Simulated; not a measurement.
NbN (NiAs type, P6_3/mmc), DFT-PBEsol with PAW potentials, all energies at zero smearing, with the estimated change up to a 700 eV cutoff added, with one set of potentials and settings (totals compare only within such a set). Cell of 4 atoms (2 Nb, 2 N): -9752.574 eV.

```
element             reference phase  E (eV/atom)
-------  --------------------------  -----------
Nb       Im-3m, 1 atoms in the cell   -4495.4542
N        P2_13, 8 atoms in the cell    -378.4882
```

Formation energy per atom, worked out: (-9752.574 − 2×(-4495.4542) − 2×(-378.4882))/4 = -1.172 eV/atom (-113 kJ per mol of atoms), at 0 K, without zero-point energy or fitted corrections.

The workflow started from a Materials Project entry (that database holds measured and hypothetical structures alike); the Crystallography Open Database files this formula in space group No. 194, but the cells were not matched. It is not the phase usual at ambient conditions (space group No. 225). The PBEsol relaxation kept the symmetry of its start; its stability against distortions is not shown here. No spin polarisation was allowed. The references are the lowest solids computed at this level, not always the standard phases (solids in place of the gases).

Potentials: the later of the program's two PAW sets.
